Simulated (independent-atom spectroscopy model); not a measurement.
k-ratios are calculated against notional pure-element standards by Monte Carlo with 8000 tracks; absorption is included, secondary fluorescence is not, and H to Be give no line.

Q: At 15 keV and take-off angle 40° a compound of density 8.231 g/cm³ gives the k-ratios Sm Lα 0.746, Rh Lα 0.201. It holds only these elements. What is its simplest formula?

A: The composition follows by iterating the matrix correction: Sm₇Rh₃, with mass fractions Sm 77.3 %, Rh 22.7 %. The matrix corrections, mass fraction over k-ratio, are Sm 1.04, Rh 1.13; the escaping fractions of the generated X-rays are Sm 0.94, Rh 0.73.

Run: 0.68 s of CPU time on 1 thread of Intel(R) Xeon(R) Processor @ 2.60GHz (shared host), peak memory 0.87 GiB. The time includes the standards where they had not yet been cached.
